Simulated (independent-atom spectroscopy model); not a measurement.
Calculated thin-foil intensities (RBEB ionisation, xraylib yields and rates) for an ideal detector. Only a fixed set of main lines is modelled (Kα, Kβ; from Sc Lℓ, Lη, Lα, Lβ1-4,6,15, Lγ1-3; from Gd Mα and Mβ, which are rough), and Siegbahn partners within 80 eV are merged at their weighted mean. Lines under 0.5 % are left out. Conditions: 80 keV beam, spectrum up to 10 keV.

Question: Every element of the compound shows at least one peak. Which elements are present, and in what ratio?

| energy (keV) | relative intensity |
| --- | --- |
| 0.395 | 10.4 |
| 0.401 | 3.7 |
| 0.452 | 25.3 |
| 0.458 | 9.4 |
| 0.529 | 3.5 |
| 0.556 | 2.4 |
| 0.568 | 0.69 |
| 0.637 | 17.8 |
| 0.648 | 5.5 |
| 0.720 | 1.1 |
| 2.422 | 83.5 |
| 2.525 | 42.4 |
| 4.509 | 100.0 |
| 4.932 | 13.0 |
| 5.895 | 24.0 |
| 6.490 | 3.2 |
| 9.419 | 2.1 |

In this model the signal per atom, relative to the largest, is 0.599 for the peak at 4.509, 0.574 for the peak at 5.895, 1.00 for the peak at 2.422.

Answer: Ti₄MnBi₂. Assignments: 0.395 Ti Lℓ, 0.401 Ti Lη, 0.452 Ti Lα1,2, 0.458 Ti Lβ1, 0.529 Ti Lβ3,4, 0.556 Mn Lℓ, 0.568 Mn Lη, 0.637 Mn Lα1,2, 0.648 Mn Lβ1, 0.720 Mn Lβ3,4, 2.422 Bi Mα1,2, 2.525 Bi Mβ, 4.509 Ti Kα1,2, 4.932 Ti Kβ1,3, 5.895 Mn Kα1,2, 6.490 Mn Kβ1,3, 9.419 Bi Lℓ. Intensity over signal per atom gives Ti 100.0/0.599 ≈ 170, Mn 24.0/0.574 ≈ 42, Bi 83.5/1.00 ≈ 84, in the ratio 4 : 1 : 2.
